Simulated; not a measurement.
A starting guess for HgS:

```yaml
crystal:
  lattice:
    - [4.03944, 0.00000, 0.00000]
    - [-2.01972, 3.49826, 0.00000]
    - [0.00000, 0.00000, 5.62999]
  atoms:
    - { symbol: Hg, position: [0.00000, 0.00000, 0.00000] }
    - { symbol: Hg, position: [0.00000, 0.00000, 0.50000] }
    - { symbol: S, position: [0.33333, 0.66667, 0.25000] }
    - { symbol: S, position: [0.66667, 0.33333, 0.75000] }
```

Task: What pressure does PBE (plane waves, PAW) find here?

Result: 11.5 GPa.

Task: Cell and atoms are relaxed under the start's symmetry. What changes?

Result: The volume grows by 11.3 % and the energy changes by -167 meV/atom; space group P6_3/mmc. Structure at the end of this first relaxation, on a coarse k-mesh:
```yaml
crystal:
  lattice:
    - [3.91770, 0.00000, 0.00000]
    - [-1.95885, 3.39282, 0.00000]
    - [0.00000, 0.00000, 6.66180]
  atoms:
    - { symbol: Hg, position: [0.00000, 0.00000, 0.00000] }
    - { symbol: Hg, position: [0.00000, 0.00000, 0.50000] }
    - { symbol: S, position: [0.33333, 0.66667, 0.25000] }
    - { symbol: S, position: [0.66667, 0.33333, 0.75000] }
```

A made-up cell: these elements were put on the sites of a structure type; neither database checked (COD, Materials Project) lists it. COD files the formula under space group No. 152, 154, 166, 216, so this cell is another polymorph or a model. Whether it is the stable phase at ambient conditions was not checked. Symmetry was held in the PBE relaxation; its stability against distortions is not shown here. Spin–orbit coupling is left out wherever it is not named.

Potentials: the later of the program's two PAW sets.
